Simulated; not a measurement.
## Calculated ¹⁷O nuclear quadrupole resonance for Na2AsPCO7

Cell: a computed structure from the Materials Project (it need not be an observed phase).

Space group P2_1/m (No. 11); a = 5.4103, b = 6.6624, c = 9.2439 Å, β = 96.03°.

| site | Wyckoff | site symmetry | x | y | z |
| --- | --- | --- | --- | --- | --- |
| Na | 4f | 1 | 0.7507 | 0.4902 | 0.7709 |
| P | 2e | m | 0.2597 | 0.2500 | 0.6012 |
| As | 2e | m | 0.1737 | 0.7500 | 0.6363 |
| C | 2e | m | 0.2932 | 0.7500 | 0.9170 |
| O11 | 2e | m | 0.7247 | 0.2500 | 0.9492 |
| O12 | 2e | m | 0.0736 | 0.7500 | 0.8251 |
| O13 | 2e | m | 0.4900 | 0.7500 | 0.8508 |
| O14 | 4f | 1 | 0.1366 | 0.0641 | 0.6661 |
| O16 | 2e | m | 0.8233 | 0.7500 | 0.5729 |
| O17 | 2e | m | 0.5407 | 0.2500 | 0.6220 |

One atom of each set is listed.

Method: Kohn–Sham DFT, r2SCAN, plane waves and PAW, scalar-relativistic, 500 eV cutoff, Γ-centred 5×4×3 k-points, Fermi–Dirac smearing 0.02 eV.

¹⁷O: I = 5/2, Q = -25.58 mb (year-2017 value). Static lattice, zero field.

(1) At which frequencies do the ¹⁷O NQR lines lie?

Answers

(1) For I = 5/2 and η = 0 the lines are 3|C_Q|/20 and twice that; η pulls their ratio below 2. At large η the states mix, and weaker lines appear at sums of the main ones; lines under 5 % of the strongest are left out.

```json
{"site": "O11", "atoms": "2", "V_zz (10²¹ V/m²)": "-13.39", "C_Q (MHz)": "8.28", "η": "0.73", "line frequencies (MHz)": "1.82, 2.29, 4.11"}
{"site": "O12", "atoms": "2", "V_zz (10²¹ V/m²)": "12.63", "C_Q (MHz)": "-7.81", "η": "0.73", "line frequencies (MHz)": "1.72, 2.16, 3.88"}
{"site": "O13", "atoms": "2", "V_zz (10²¹ V/m²)": "11.69", "C_Q (MHz)": "-7.23", "η": "0.78", "line frequencies (MHz)": "1.65, 1.98, 3.63"}
{"site": "O14", "atoms": "4", "V_zz (10²¹ V/m²)": "10.28", "C_Q (MHz)": "-6.36", "η": "0.41", "line frequencies (MHz)": "1.12, 1.85"}
{"site": "O16", "atoms": "2", "V_zz (10²¹ V/m²)": "10.88", "C_Q (MHz)": "-6.73", "η": "0.92", "line frequencies (MHz)": "1.68, 1.81, 3.49"}
{"site": "O17", "atoms": "2", "V_zz (10²¹ V/m²)": "8.48", "C_Q (MHz)": "-5.25", "η": "0.04", "line frequencies (MHz)": "0.788, 1.57"}
```

At O17 V_zz points along its bond to P (within 2°).

At this cell the principal stresses reach 5 GPa in size with r2SCAN, which can matter for small gradients. The largest force is 1.2 eV/Å, so the atoms aren't at the calculated equilibrium and relaxing them would move these values.

The run took 79 s of wall time (79 s of CPU time) and 1.6 GiB at its peak, on 1 thread of AMD EPYC 9R14 (Zen 4) (x86_64; 2 cores open to the job, memory cap 2.5 GiB, no GPU), a shared host with a load of 0.1 a core.
